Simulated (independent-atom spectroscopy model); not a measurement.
**X-ray reflectivity of Al₂O₃ / MgF₂ / Ru / SiC**

Calculated: specular X-ray reflectivity by Parratt recursion with Névot-Croce roughness and Henke factors; no beam divergence or background; θ is the grazing angle of incidence, not 2θ. Photon energy 17479.3 eV; layers from the top.

| layer | density (g/cm³) | thickness (nm) | roughness of its top (nm) |
| --- | --- | --- | --- |
| Al₂O₃ | 3.4 | 42.2 | 0.31 |
| MgF₂ | 3.01 | 27.4 | 0.65 |
| Ru | 12 | 11.3 | 0.63 |
| SiC | 3.21 | substrate | 0.36 |

```tsv
θ (°)	log₁₀ R
0.06	0.00
0.07	0.00
0.08	0.00
0.09	0.00
0.1	0.00
0.11	0.00
0.12	-0.02
0.13	-0.11
0.14	-0.04
0.15	-0.04
0.16	-0.08
0.17	-0.05
0.18	-0.10
0.19	-0.09
0.2	-0.17
0.21	-0.18
0.22	-0.28
0.23	-0.43
0.24	-0.59
0.25	-1.06
0.26	-1.18
0.27	-2.91
0.28	-2.85
0.29	-1.83
0.3	-1.76
0.31	-1.72
0.32	-1.43
0.33	-1.78
0.34	-1.46
0.35	-1.69
0.36	-1.84
0.37	-1.79
0.38	-2.54
0.39	-2.22
0.4	-2.82
0.41	-3.29
0.42	-3.55
0.43	-2.81
0.44	-2.94
0.45	-2.77
```

The reflectivity stays below one half from 0.23° on. Away from its ends the grid shows 8 minima deeper than 0.02 in log₁₀ R, and log₁₀ R is -2.8 at 0.45°. Above the critical angle this step would barely resolve the fastest fringes.
